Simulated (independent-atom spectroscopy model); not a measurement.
Simulated: angle-resolved photoelectron peak ratio of a uniform film on a substrate, with effective attenuation lengths from TPP-2M inelastic mean free paths (nominal band gaps) corrected for elastic scattering by the single-scattering albedo, Dirac-Hartree-Slater cross sections, magic-angle geometry in the dipole approximation. Angles are from the surface normal. Film PbS (7.39 g/cm³) on Si (2.33 g/cm³), photon energy 9251.7 eV, peaks Pb 3p3/2 (film) and Si 1s (substrate).

Attenuation lengths: 8.20 nm for the film peak in the film, 9.64 nm for the substrate peak in the film and 12.1 nm in the substrate.

Problem. The model is R = R∞·[1 − exp(−d/(L_f cos θ))]/exp(−d/(L_s cos θ)), with L_f and L_s the lengths of the film and substrate peaks in the film, and R∞ = 1.700 the ratio of the two bulk signals. How thick is the film?

```
emission angle (°)  film/substrate ratio
                 0                  5.21
                10                  5.35
                20                  5.82
                30                  6.77
                40                  8.64
                45                  10.2
                50                  12.7
                55                  16.7
```

Solution. d = 13 nm. At normal emission 1 − exp(−d/L_f) = 0.795 and exp(−d/L_s) = 0.260, which gives R ≈ 5.21.
